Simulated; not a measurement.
**From formation energies to a reaction energy: Cs3LiCd**

The calculation used DFT PBE, scalar-relativistic, plane waves, PAW. All cells share a 420 eV cutoff and Γ-centred k meshes spaced at most about 0.3 Å⁻¹ (about 0.25 or finer for metals, 2π included). No spin polarisation.

The zero of energy is the elements' standard structures at the same level; no fitted shifts are applied.

Temperature and zero-point effects are left out.

A trial structure of Cs3LiCd (reached from: random cell; relaxed: space group Pm-3m (No. 221), a = 7.583 Å) has a formation energy of 0.242 eV/atom. At its composition the lowest mixture among the elements and 4 reference phases computed alike (others may be missing) consists of these:

```json
{"phase": "Cs (solid)", "source": "element", "ΔE_f (eV/atom)": "-0.003"}
{"phase": "LiCd (Fd-3m)", "source": "Materials Project", "ΔE_f (eV/atom)": "-0.260"}
```

The lowest database cell of Cs (-0.003) lies slightly below the reference, hence the non-zero entry.

Question: Write the balanced decomposition and find its energy per atom, per formula unit and per mole of formula units.

Answer: Balancing Cs, Li and Cd gives Cs3LiCd → 3 Cs + LiCd. The left side holds 5 atoms, and the products take 3/5 (Cs) and 2/5 (LiCd) of them. The mixture therefore lies at 3/5 × (-0.003) + 2/5 × (-0.260) = -0.106 eV/atom. The reaction energy is -0.106 − (0.242) = -0.348 eV/atom. Times 5 atoms that is -1.740 eV per Cs3LiCd, and times 96.485 it is -168 kJ per mole of Cs3LiCd. Decomposition is downhill, so the trial structure is unstable against this mixture.
